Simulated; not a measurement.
AlCo3B:
```xyz
5
Lattice="3.7226 0.0000 0.0000 0.0000 3.7226 0.0000 0.0000 0.0000 3.7226" Properties=species:S:1:pos:R:3 pbc="T T T"
Al     0.0000     0.0000     0.0000
Co     0.0000     1.8613     1.8613
Co     1.8613     0.0000     1.8613
Co     1.8613     1.8613     0.0000
B      1.8613     1.8613     1.8613
```
The run is spin-polarised; directions of the spins, atom by atom: 0 ↑ ↑ ↑ 0.

Relaxed with PBEsol. Special points in fractions of this cell's reciprocal vectors: Γ (0.000, 0.000, 0.000); X (0.000, 0.500, 0.000); M (0.500, 0.500, 0.000); R (0.500, 0.500, 0.500).

**Question.** List the band energies nearest the Fermi level at these points for DFT-PBEsol with PAW potentials.

**Answer.** In eV from the Fermi level; about four levels below and three above (degenerate sets whole), none deeper than 8.9 eV; points with the same levels are listed once.

| k | below | above |
|---|---|---|
| Γ ↑ | -0.12 -0.12 -0.12 0.00 | 4.86 5.10 5.10 5.10 |
| X ↑ | -1.03 -1.03 -0.67 -0.11 | 1.89 1.89 4.32 |
| M ↑ | -1.12 -1.05 -0.48 -0.23 | 0.49 0.49 3.79 |
| R ↑ | -0.58 -0.58 -0.16 -0.16 -0.16 | 2.46 2.46 2.46 |
| Γ ↓ | -0.78 -0.78 -0.72 -0.72 -0.72 | 0.38 0.38 0.38 |
| X ↓ | -0.84 -0.71 -0.71 -0.09 | 0.39 2.13 2.13 |
| M ↓ | -0.58 -0.55 -0.23 -0.04 | 0.98 0.98 4.01 |
| R ↓ | -1.44 -1.44 -1.44 -0.34 -0.34 | 0.40 0.40 0.40 |

Space group Pm-3m (anti-perovskite). The start of the workflow was typed in or built on a structure type; neither database checked (COD, Materials Project) lists it. Its standing as an ambient phase is unchecked. Symmetry was held in the PBEsol relaxation; whether a distortion lowers the energy is not shown. Magnetic state: ferromagnetic, the only order run, not a proven ground state. The volume moved by -17 % from the start of the relaxation.

Potentials: the later of the program's two PAW sets.
